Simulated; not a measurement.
InAs:
```
InAs
1.0
    0.00000     2.87513     2.87513
    2.87513     0.00000     2.87513
    2.87513     2.87513     0.00000
As In
1 1
Direct
  0.00000   0.00000   0.00000
  0.50000   0.50000   0.50000
```

Relaxed with PBE. Special points in fractions of this cell's reciprocal vectors: Γ (0.000, 0.000, 0.000); X (0.500, 0.000, 0.500); U (0.625, 0.250, 0.625); K (0.375, 0.375, 0.750); L (0.500, 0.500, 0.500); W (0.500, 0.250, 0.750).

Problem. List the band energies nearest the Fermi level at these points for plane-wave PAW PBE with spin–orbit coupling.

Solution. In eV from the Fermi level; about four levels below and three above (degenerate sets whole), none deeper than 8.9 eV; points with the same levels are listed once.

| k | below | above |
|---|---|---|
| Γ | -0.10 -0.10 -0.10 -0.10 | 6.98 6.98 7.15 7.15 7.15 7.15 |
| X | -2.39 -2.39 -2.15 -2.15 | 3.85 3.85 8.90 8.90 |
| U | -1.63 -1.63 -0.15 -0.15 | 5.46 5.46 6.67 6.67 |
| L | -6.54 -6.54 | 0.06 0.06 0.24 0.24 |
| W | -3.74 -3.74 -3.73 -3.73 | 2.16 2.16 4.04 4.04 |

Space group Fm-3m (rock salt). The cell is a constructed one: a structure type filled with these elements; the Crystallography Open Database copy checked does not list it. It is not the phase usual at ambient conditions (space group No. 216). The cell was relaxed with PBE under the symmetry of its start; of distortions, only those at the zone centre were tested. The volume moved by 17 % from the start of the relaxation.

Potentials: the later of the program's two PAW sets.
